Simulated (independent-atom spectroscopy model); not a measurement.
**Electron backscattering and penetration of Li₄Ti₅Cr₃O₁₆**

Material: Li₄Ti₅Cr₃O₁₆, density 3.88 g/cm³ (from a DFT-relaxed cell). Monte Carlo simulation with 6000 electron tracks, free-atom Dirac elastic cross sections and the Joy-Luo stopping power; no straggling, secondaries or channelling.

Input settings:

```yaml
task: "sem"
elements: ["Li", "Ti", "Cr", "O"]
counts: [4, 5, 3, 16]
density: 3.88   # g/cm^3
beam_energy: [5, 7, 30]   # keV
tilt: 0   # deg
```

Beam tilt 0° from the normal.

```tsv
beam (keV)	backscatter coefficient	mean exit energy / beam energy	depth holding 99 % of tracks (nm)	median deposition depth (nm)	radius holding 90 % of exits (nm)
5	0.18	0.63	220	80	130
7	0.19	0.63	380	140	220
30	0.17	0.62	4600	1700	2800
```

Run: 1.4 s of CPU time on 1 thread of Intel(R) Xeon(R) Processor @ 2.60GHz (shared host), peak memory 0.87 GiB.
